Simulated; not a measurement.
According to the unnamed program at the r²SCAN level (PAW), CuI in the CsCl type structure (Pm-3m) relaxes to a = 3.666 Å. Cu has 8 nearest neighbours from 3.17 Å (cubic). Against the elements it lies at 0.56 eV/atom, with no fitted shifts.

Electronic character: metallic (no gap). Gap from r²SCAN with spin–orbit coupling: none (metallic). The magnetic state found is non-magnetic (starting moments vanished).

The bulk modulus is 374 kbar. The relaxed-ion elastic constants in GPa are C11 = 91.8, C12 = 10.1, C44 = -37.6. Bader charges are Cu +0.54, I -0.54 e.

The start of the workflow was typed in or built on a structure type; neither database checked (COD, Materials Project) lists it. It is not the phase usual at ambient conditions (space group No. 216). The cell was relaxed with r²SCAN under the symmetry of its start. At this level the phase is mechanically unstable. The workflow began spin-polarised and lost its moments. Its formation energy is positive at this level, so it is also unstable against decomposition into the elements. As this level gives no gap, shear constants depend on the k-mesh and smearing (Fermi–Dirac, 0.1 eV here). The references are the lowest solids computed at this level, not always the standard phases. Spin–orbit coupling is left out wherever it is not named.

Potentials: the earlier of the program's two PAW sets. The files were generated under PBE; for other functionals the program regenerates the frozen cores, and for LDA and PBEsol the local potential too.
